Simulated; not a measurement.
Total density of states per atom from DFT-PBEsol with PAW potentials, in 0.25 eV bins, energy from the valence-band maximum:

| E (eV) | states/eV/atom |
|---|---|
| -7.85 | 0.52 |
| -7.60 | 0.60 |
| -7.35 | 0.59 |
| -7.10 | 0.37 |
| -6.85 | 0.23 |
| -6.60 | 0.15 |
| -6.35 | 0.09 |
| -6.10 | 0.03 |
| -5.85 | 0.00 |
| -5.60 | 0.03 |
| -5.35 | 0.09 |
| -5.10 | 0.17 |
| -4.85 | 0.30 |
| -4.60 | 0.42 |
| -4.35 | 0.39 |
| -4.10 | 0.27 |
| -3.85 | 0.17 |
| -3.60 | 0.16 |
| -3.35 | 0.11 |
| -3.10 | 0.15 |
| -2.85 | 0.16 |
| -2.60 | 0.24 |
| -2.35 | 0.28 |
| -2.10 | 0.29 |
| -1.85 | 0.28 |
| -1.60 | 0.17 |
| -1.35 | 0.11 |
| -1.10 | 0.08 |
| -0.85 | 0.06 |
| -0.60 | 0.04 |
| -0.35 | 0.02 |
| -0.10 | 0.00 |
| 0.15 | 0.00 |
| 0.40 | 0.00 |
| 0.65 | 0.00 |
| 0.90 | 0.00 |
| 1.15 | 0.00 |
| 1.40 | 0.00 |
| 1.65 | 0.00 |
| 1.90 | 0.00 |
| 2.15 | 0.00 |
| 2.40 | 0.18 |
| 2.65 | 0.37 |
| 2.90 | 0.50 |
| 3.15 | 0.64 |
| 3.40 | 0.45 |
| 3.65 | 0.34 |
| 3.90 | 0.45 |
| 4.15 | 0.47 |
| 4.40 | 0.33 |
| 4.65 | 0.30 |
| 4.90 | 0.47 |
| 5.15 | 0.52 |
| 5.40 | 0.52 |
| 5.65 | 0.36 |
| 5.90 | 0.41 |
| 6.15 | 0.29 |
| 6.40 | 0.47 |
| 6.65 | 0.47 |
| 6.90 | 0.57 |
| 7.15 | 0.30 |

Which of these materials gives this?
A. SiC, zinc blende
B. AlV2C, P6_3/mmc (Al on 2c, V on 4f, C on 2a)
C. C, Fd-3m (C on 32e)
D. AlSiCN, P3m1 (Pearson symbol hP16)

C, C, Fd-3m (C on 32e). Top 1 eV of the valence band: C 2p 97 %. Bottom 1 eV of the conduction band: C 2p 71 %, C 2s 11 %, outside the projected shells 18 %. Projections are on Löwdin-orthogonalised atomic valence shells; empty p or d shells of many metals are not among them.

The start of the workflow was typed in or built on a structure type. Its sites differ from those of the usual phase in this space group: another stacking or structure type. The PBEsol relaxation kept the symmetry of its start; its stability against distortions is not shown here.

Potentials: the earlier of the program's two PAW sets. The files were generated under PBE; for other functionals the program regenerates the frozen cores, and for LDA and PBEsol the local potential too.
